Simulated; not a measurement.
Input, command and steps of a relaxation.

```yaml
crystal:
  lattice:
    - [2.8241409642, -4.8915556378, 0.0]
    - [-5.6482819285, 0.0, 0.0]
    - [0.0, 0.0, -9.02756813]
  atoms:
    - { symbol: Mn, position: [0.3181035765, 0.1590517883, 0.375], spin: 3.33 }
    - { symbol: Mn, position: [0.3181035765, 0.1590517883, 0.875], spin: 3.33 }
    - { symbol: Mn, position: [0.1590517883, 0.8409482117, 0.125], spin: 3.33 }
    - { symbol: Mn, position: [0.1590517883, 0.8409482117, 0.625], spin: 3.33 }
    - { symbol: Mn, position: [0.8409482117, 0.6818964235, 0.375], spin: 3.33 }
    - { symbol: Mn, position: [0.8409482117, 0.6818964235, 0.875], spin: 3.33 }
    - { symbol: Mn, position: [0.6818964235, 0.8409482117, 0.125], spin: 3.33 }
    - { symbol: Mn, position: [0.6818964235, 0.8409482117, 0.625], spin: 3.33 }
    - { symbol: Mn, position: [0.8409482117, 0.1590517883, 0.375], spin: 3.33 }
    - { symbol: Mn, position: [0.8409482117, 0.1590517883, 0.875], spin: 3.33 }
    - { symbol: Mn, position: [0.1590517883, 0.3181035765, 0.125], spin: 3.33 }
    - { symbol: Mn, position: [0.1590517883, 0.3181035765, 0.625], spin: 3.33 }
    - { symbol: Sn, position: [0.3333333333, 0.6666666667, 0.375], spin: -0.14 }
    - { symbol: Sn, position: [0.3333333333, 0.6666666667, 0.875], spin: -0.14 }
    - { symbol: Pb, position: [0.6666666667, 0.3333333333, 0.125], spin: -0.11 }
    - { symbol: Pb, position: [0.6666666667, 0.3333333333, 0.625], spin: -0.11 }
basis:
  ecutwfc: 420
kpoints:
  mp_grid: { grid: [6, 6, 4] }
hamiltonian:
  xc: pbe
scf:
  occupations: { method: gaussian, width: 0.1 }
output:
  forces: true
  stress: true
  eigenvalues: true
  populations: true
magnetization:
  spin_polarized: true
relax:
  adjacent_minimum: "off"
  f_tol: 0.015
  max_steps: 60
  cell: { stress_tol: 0.15 }
```

```bash
dft run input.yaml --threads 2 --pin off --max-ram 5120MiB --backend cpu --events-out ev --progress --plain --runs-dir out
```

Level of theory: DFT PBE, scalar-relativistic, plane waves, PAW.

Of 4 frames 3 are shown, positions in Å and forces in eV/Å; the SCF threshold varies from step to step. Steps run on the plane waves of an earlier cell, with a Pulay correction in the pressure. The basis is chosen afresh for the last frame, the zero of the energies, and at times for earlier ones too; energy and pressure step there, also at an unchanged geometry.

```xyz
16
Lattice="2.8241 -4.8916 0.0000 -5.6483 0.0000 0.0000 0.0000 0.0000 -9.0276" Properties=species:S:1:pos:R:3:forces:R:3 pbc="T T T" step=1 free_energy_over_end_meV_per_atom=1.00 pressure_GPa=0.04
Mn    0.0000   -1.5560   -3.3853    0.0000    0.1083    0.0000
Mn    0.0000   -1.5560   -7.8991    0.0000    0.1083    0.0000
Mn   -4.3007   -0.7780   -1.1284    0.1498   -0.0865    0.0000
Mn   -4.3007   -0.7780   -5.6422    0.1498   -0.0865    0.0000
Mn   -1.4766   -4.1135   -3.3853   -0.0938   -0.0542    0.0000
Mn   -1.4766   -4.1135   -7.8991   -0.0938   -0.0542    0.0000
Mn   -2.8241   -3.3355   -1.1284    0.0000    0.1730    0.0000
Mn   -2.8241   -3.3355   -5.6422    0.0000    0.1730    0.0000
Mn    1.4766   -4.1135   -3.3853    0.0938   -0.0542    0.0000
Mn    1.4766   -4.1135   -7.8991    0.0938   -0.0542    0.0000
Mn   -1.3476   -0.7780   -1.1284   -0.1498   -0.0865    0.0000
Mn   -1.3476   -0.7780   -5.6422   -0.1498   -0.0865    0.0000
Sn   -2.8241   -1.6305   -3.3853    0.0000    0.0000    0.0000
Sn   -2.8241   -1.6305   -7.8991    0.0000    0.0000    0.0000
Pb    0.0000   -3.2610   -1.1284    0.0000    0.0000    0.0000
Pb    0.0000   -3.2610   -5.6422    0.0000    0.0000    0.0000
16
Lattice="2.8223 -4.8884 0.0000 -5.6447 0.0000 0.0000 0.0000 0.0000 -9.0333" Properties=species:S:1:pos:R:3:forces:R:3 pbc="T T T" step=2 free_energy_over_end_meV_per_atom=0.07 pressure_GPa=0.14
Mn    0.0000   -1.5451   -3.3875    0.0000    0.0236    0.0000
Mn    0.0000   -1.5451   -7.9041    0.0000    0.0236    0.0000
Mn   -4.2835   -0.7859   -1.1292    0.0391   -0.0226    0.0000
Mn   -4.2835   -0.7859   -5.6458    0.0391   -0.0226    0.0000
Mn   -1.4842   -4.1159   -3.3875   -0.0204   -0.0118    0.0000
Mn   -1.4842   -4.1159   -7.9041   -0.0204   -0.0118    0.0000
Mn   -2.8223   -3.3167   -1.1292    0.0000    0.0452    0.0000
Mn   -2.8223   -3.3167   -5.6458    0.0000    0.0452    0.0000
Mn    1.4842   -4.1159   -3.3875    0.0204   -0.0118    0.0000
Mn    1.4842   -4.1159   -7.9041    0.0204   -0.0118    0.0000
Mn   -1.3611   -0.7859   -1.1292   -0.0391   -0.0226    0.0000
Mn   -1.3611   -0.7859   -5.6458   -0.0391   -0.0226    0.0000
Sn   -2.8223   -1.6295   -3.3875    0.0000    0.0000    0.0000
Sn   -2.8223   -1.6295   -7.9041    0.0000    0.0000    0.0000
Pb    0.0000   -3.2589   -1.1292    0.0000    0.0000    0.0000
Pb    0.0000   -3.2589   -5.6458    0.0000    0.0000    0.0000
16
Lattice="2.8249 -4.8928 0.0000 -5.6497 0.0000 0.0000 0.0000 0.0000 -9.0396" Properties=species:S:1:pos:R:3:forces:R:3 pbc="T T T" step=4 free_energy_over_end_meV_per_atom=0.00 pressure_GPa=-0.06
Mn    0.0000   -1.5427   -3.3898    0.0000   -0.0087    0.0000
Mn    0.0000   -1.5427   -7.9096    0.0000   -0.0087    0.0000
Mn   -4.2825   -0.7893   -1.1299    0.0040   -0.0023    0.0000
Mn   -4.2825   -0.7893   -5.6497    0.0040   -0.0023    0.0000
Mn   -1.4888   -4.1214   -3.3898    0.0075    0.0044    0.0000
Mn   -1.4888   -4.1214   -7.9096    0.0075    0.0044    0.0000
Mn   -2.8249   -3.3141   -1.1299    0.0000    0.0046    0.0000
Mn   -2.8249   -3.3141   -5.6497    0.0000    0.0046    0.0000
Mn    1.4888   -4.1214   -3.3898   -0.0075    0.0044    0.0000
Mn    1.4888   -4.1214   -7.9096   -0.0075    0.0044    0.0000
Mn   -1.3672   -0.7893   -1.1299   -0.0040   -0.0023    0.0000
Mn   -1.3672   -0.7893   -5.6497   -0.0040   -0.0023    0.0000
Sn   -2.8249   -1.6309   -3.3898    0.0000    0.0000    0.0000
Sn   -2.8249   -1.6309   -7.9096    0.0000    0.0000    0.0000
Pb    0.0000   -3.2619   -1.1299    0.0000    0.0000    0.0000
Pb    0.0000   -3.2619   -5.6497    0.0000    0.0000    0.0000
```

It took 12 min on 2 threads of Arm Neoverse V2, with other jobs on the host, peak memory 1.6 GiB.

The state reached may not be the lowest one. Spin-orbit coupling is left out, which matters for the bands of heavy elements. The program reads another magnetic order as possibly lower. Only parallel moments were tried here.